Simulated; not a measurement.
Q: Each is relaxed and computed with an electronic-structure code at the PBEsol level (PAW). Which is the only metal?
(A) GeMo2C, P6_3/mmc (Ge on 2d, Mo on 4f, C on 2a)
(B) MgO, P6_3/mmc (Mg on 2c, O on 2d)
(C) SiGeC2, P-4m2 (Si on 1a, C on 2g, Ge on 1c)
(D) SnC, wurtzite

A: A, GeMo2C, P6_3/mmc (Ge on 2d, Mo on 4f, C on 2a). GeMo2C: metal; SiGeC2: gap 1.38 eV (indirect); MgO: gap 3.28 eV (direct); SnC: gap 0.96 eV (direct). Typed or built starts, not in the databases checked: GeMo2C, P6_3/mmc (Ge on 2d, Mo on 4f, C on 2a); SiGeC2, P-4m2 (Si on 1a, C on 2g, Ge on 1c); SnC, wurtzite. Not the usual ambient phase: MgO, P6_3/mmc (Mg on 2c, O on 2d). All cells were relaxed under the symmetry of their starts (and spin orders); stability against distortions was not tested throughout. Rows with no word on spin ran without spin polarisation. Spin–orbit coupling is left out wherever it is not named.

Potentials: the earlier of the program's two PAW sets. The files were generated under PBE; for other functionals the program regenerates the frozen cores, and for LDA and PBEsol the local potential too.
